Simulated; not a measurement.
MgS:
```cif
data_MgS
_chemical_formula_sum 'Mg1 S1'
_space_group_name_H-M_alt 'P 1'
_space_group_IT_number 1
_cell_length_a 3.69801
_cell_length_b 3.69801
_cell_length_c 3.69801
_cell_angle_alpha 60.000
_cell_angle_beta 60.000
_cell_angle_gamma 60.000
loop_
_space_group_symop_operation_xyz
  'x, y, z'
loop_
_atom_site_label
_atom_site_type_symbol
_atom_site_fract_x
_atom_site_fract_y
_atom_site_fract_z
_atom_site_occupancy
Mg1 Mg 0.50000 0.50000 0.50000 1
S1 S 0.00000 0.00000 0.00000 1
```

Relaxed with PBE. PBE in a plane-wave PAW code gives a gap of 2.76 eV.

Problem. What gap does HSE06 give on the same cell (PAW)?

Solution. 3.77 eV, 1.01 eV more. The hybrid was solved on a coarser mesh and at special points; its gap is the smallest among all of these.

```csv
k,v1 PBE,c1 PBE,v1 HSE06,c1 HSE06
Γ,0.00,3.60,___,___
X,-1.64,2.76,-1.80,3.77
L,-0.57,4.53,___,___
W,-2.31,5.19,___,___
K,-1.33,3.89,___,___
```

Problem. Top valence (v1) and lowest conduction level (c1) in eV from each method's valence maximum (which need not be a listed point): supply the withheld HSE06 values.

Solution. 
- W, v1 HSE06: -2.47
- W, c1 HSE06: 6.33
- K, v1 HSE06: -1.46
- K, c1 HSE06: 4.93
- L, v1 HSE06: -0.63
- L, c1 HSE06: 5.54
- Γ, v1 HSE06: 0.00
- Γ, c1 HSE06: 4.70

Cost on shared cores: the PBE run (SCF on a 9×9×9 mesh, then bands and DOS) around 6 core-seconds (rough), the HSE06 run (SCF on 7×7×7, then a few points) very roughly 50 core-seconds; the tasks are unlike.

Space group Fm-3m (rock salt). Symmetry was held in the PBE relaxation; phonons on a q-mesh show no instability. The volume moved by -28 % from the start of the relaxation.

Potentials: the later of the program's two PAW sets.
